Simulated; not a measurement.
The relaxed structure here is a generated cell of BiB: the first start was made by placing the elements on the sites of a structure type, and the end was not matched to a known phase here, so it may be hypothetical.

One stationary structure of BiB. Space group Fm-3m (No. 225), rock salt type. Method: r2SCAN (plane waves to 500 eV, PAW, scalar-relativistic).

Space group Fm-3m (No. 225); a = b = c = 5.256 Å, α = β = γ = 90.00°

| atom | site | symmetry | x | y | z |
|---|---|---|---|---|---|
| B | 4b | m-3m | 0.5000 | 0.5000 | 0.5000 |
| Bi | 4a | m-3m | 0.0000 | 0.0000 | 0.0000 |
(The calculation used a cell of 2 atoms; values per cell refer to that cell.)

| Property | Value |
|---|---|
| Volume per atom | 18.15 Å³ |
| Band gap | zero (metallic) |
| Density of states at the Fermi level | about 0.46 states/eV/atom (0.05 eV Fermi–Dirac broadening, 15×15×15 k-mesh) |
| Shortest distances | B–Bi 2.63 Å |
| k-mesh | 15×15×15 |

Band energies at high-symmetry points (eV from the Fermi level; labels of this space group; no spin-orbit coupling), from −5 eV up to 2.9 eV:

| point | energies |
|---|---|
| Γ | -0.09 -0.09 -0.09 0.24 |
| X | -4.34 -3.04 -3.04 |
| U | -2.16 -0.80 |
| K | -2.16 -0.80 |
| L | 1.16 1.16 1.98 1.98 |
| W | 2.31 |

No spin polarisation in the result.

The run could not lose the symmetry of its start: the end is stationary, and may be a saddle point rather than a minimum.
